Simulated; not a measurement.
Here is the system:

AlN:
```cif
data_Al4N4
_chemical_formula_sum 'Al4 N4'
_space_group_name_H-M_alt 'P63mc'
_space_group_IT_number 186
_space_group_name_Hall 'P 6c -2c'
_cell_length_a 3.10338
_cell_length_b 3.10338
_cell_length_c 10.04924
_cell_angle_alpha 90.000
_cell_angle_beta 90.000
_cell_angle_gamma 120.000
loop_
_atom_site_label
_atom_site_type_symbol
_atom_site_symmetry_multiplicity
_atom_site_Wyckoff_symbol
_atom_site_fract_x
_atom_site_fract_y
_atom_site_fract_z
_atom_site_occupancy
Al1 Al 2 a 0.00000 0.00000 0.00146 1
Al2 Al 2 b 0.33333 0.66667 0.25036 1
N1 N 2 a 0.00000 0.00000 0.31192 1
N2 N 2 b 0.33333 0.66667 0.06190 1
```

This is the PBEsol-relaxed structure.

### Question
All from PBEsol in a plane-wave PAW code, unless another level is named. Give the electronic dielectric constant ε∞ (DFPT).

### Answer
4.58 (xx = yy), 4.71 (zz).

### Question
Give the largest static χ(2) component.

### Answer
5.3 pm/V.

### Question
Next, the Born charges (a third of the trace)?

### Answer
Al +2.54 to +2.59, N -2.56 e.

Space group P6_3mc. The cell is a constructed one: a structure type filled with these elements. Its sites differ from those of the usual phase in this space group: another stacking or structure type. The PBEsol relaxation kept the symmetry of its start; its stability against distortions is not shown here.

Potentials: the later of the program's two PAW sets.
